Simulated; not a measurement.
A starting guess for HgS:

```yaml
crystal:
  lattice:
    - [3.86467, 0.00000, 0.00000]
    - [0.00000, 3.86467, 0.00000]
    - [0.00000, 0.00000, 6.80494]
  atoms:
    - { symbol: Hg, position: [0.00000, 0.50000, 0.00000] }
    - { symbol: Hg, position: [0.50000, 0.00000, 0.50000] }
    - { symbol: S, position: [0.00000, 0.00000, 0.25000] }
    - { symbol: S, position: [0.00000, 0.00000, 0.75000] }
```

Question: What pressure does plane-wave PAW PBE find here?

Answer: 5.0 GPa.

Question: Cell and atoms are relaxed under the start's symmetry. What changes?

Answer: The volume grows by 9.4 % and the energy changes by -36 meV/atom; space group P4_2/mmc. Structure at the end of this first relaxation, on a coarse k-mesh:
```yaml
crystal:
  lattice:
    - [3.96893, 0.00000, 0.00000]
    - [0.00000, 3.96893, 0.00000]
    - [0.00000, 0.00000, 7.05608]
  atoms:
    - { symbol: Hg, position: [0.00000, 0.50000, 0.00000] }
    - { symbol: Hg, position: [0.50000, 0.00000, 0.50000] }
    - { symbol: S, position: [0.00000, 0.00000, 0.25000] }
    - { symbol: S, position: [0.00000, 0.00000, 0.75000] }
```

A made-up cell: these elements were put on the sites of a structure type; neither database checked (COD, Materials Project) lists it. COD files the formula under space group No. 152, 154, 166, 216, so this cell is another polymorph or a model. Whether it is the stable phase at ambient conditions was not checked. The PBE relaxation kept the symmetry of its start; whether a distortion lowers the energy is not shown. Scalar-relativistic: spin–orbit coupling is off unless named, which matters more the heavier the elements.

Potentials: the later of the program's two PAW sets.
